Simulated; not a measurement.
Bi$_{2}$S$_{3}$ (La2O3 or Ni2Al3 type, P-3m1), PBEsol (plane waves, PAW), all energies at zero smearing, with the estimated change up to a 700 eV cutoff added, with one set of potentials and settings (totals compare only within such a set). Cell of 5 atoms (2 Bi, 3 S): -27145.464 eV.

```
element             reference phase  E (eV/atom)
-------  --------------------------  -----------
Bi        R-3m, 2 atoms in the cell  -12244.4675
S        Fddd, 32 atoms in the cell    -884.8925
```

Formation energy per atom, worked out: (-27145.464 − 2×(-12244.4675) − 3×(-884.8925))/5 = -0.370 eV/atom (-36 kJ per mol of atoms), at 0 K, without zero-point energy or fitted corrections.

The cell is a constructed one: a structure type filled with these elements; neither database checked (COD, Materials Project) lists it. COD files the formula under space group No. 62. Its standing as an ambient phase is unchecked. Symmetry was held in the PBEsol relaxation; whether a distortion lowers the energy is not shown. The references are the lowest solids computed at this level, not always the standard phases. Scalar-relativistic: spin–orbit coupling is off unless named, which matters more the heavier the elements.

Potentials: the earlier of the program's two PAW sets. The files were generated under PBE; for other functionals the program regenerates the frozen cores, and for LDA and PBEsol the local potential too.
